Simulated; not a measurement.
Sb₂Te₃:
```xyz
5
Lattice="2.1537 1.2435 10.6122 -2.1537 1.2435 10.6122 0.0000 -2.4869 10.6122" Properties=species:S:1:pos:R:3 pbc="T T T"
Sb     0.0000     0.0000    19.2363
Sb     0.0000     0.0000    12.6004
Te     0.0000     0.0000    24.9052
Te     0.0000     0.0000     6.9315
Te     0.0000     0.0000     0.0000
```

Relaxed with r²SCAN. Special points in fractions of this cell's reciprocal vectors: Γ (0.000, 0.000, 0.000); T (0.500, 0.500, 0.500); H2 (0.824, 0.176, 0.500); H0 (0.500, -0.176, 0.176); L (0.500, 0.000, 0.000); S0 (0.338, -0.338, 0.000); S2 (0.662, 0.000, 0.338); F (0.500, 0.000, 0.500).

Problem. List the band energies nearest the valence-band maximum at these points for the unnamed program at the r²SCAN level (PAW).

Solution. In eV from the valence-band maximum; about four levels below and three above (degenerate sets whole), none deeper than 8.9 eV; points with the same levels are listed once.

```tsv
k	below	above
Γ	-1.89 -1.89 -1.16 -1.16 0.00	0.47 0.66 0.66
T	-1.26 -1.26 -0.97 -0.55	0.74 0.86 0.86
H2	-3.07 -2.00 -1.05 -0.79	1.31 1.66 2.37
L	-3.04 -2.13 -1.31 -0.70	0.72 1.28 2.42
S0	-3.26 -3.26 -1.98 -1.11 -0.78	1.27 1.96 2.13
F	-2.20 -1.79 -1.55 -1.17	1.04 1.35 1.76
```

Space group R-3m. Symmetry was held in the r²SCAN relaxation. A crystal of weakly bound layers computed without a dispersion correction: the cell and the soft elastic constants depend strongly on that. Spin–orbit coupling is left out wherever it is not named.

Potentials: the earlier of the program's two PAW sets. The files were generated under PBE; for other functionals the program regenerates the frozen cores, and for LDA and PBEsol the local potential too.
